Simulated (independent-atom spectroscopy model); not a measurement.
Calculated: angle-resolved photoelectron peak ratio of a uniform film on a substrate, with effective attenuation lengths from TPP-2M inelastic mean free paths (nominal band gaps) corrected for elastic scattering by the single-scattering albedo, Dirac-Hartree-Slater cross sections, magic-angle geometry in the dipole approximation. Angles are from the surface normal. Film Hf (11.92 g/cm³) on Al₂O₃ (3.95 g/cm³), photon energy 1486.7 eV, peaks Hf 4d5/2 (film) and O 1s (substrate).

Attenuation lengths: 1.92 nm for the film peak in the film, 1.53 nm for the substrate peak in the film and 2.06 nm in the substrate.

Question: The model is R = R∞·[1 − exp(−d/(L_f cos θ))]/exp(−d/(L_s cos θ)), with L_f and L_s the lengths of the film and substrate peaks in the film, and R∞ = 1.633 the ratio of the two bulk signals. How thick is the film?

```
emission angle (°)  film/substrate ratio
                 0                 0.568
                10                 0.579
                20                 0.613
                30                 0.679
                40                 0.793
                45                 0.880
                50                 0.999
                55                  1.17
```

Answer: d = 0.54 nm. At normal emission 1 − exp(−d/L_f) = 0.245 and exp(−d/L_s) = 0.703, which gives R ≈ 0.568.
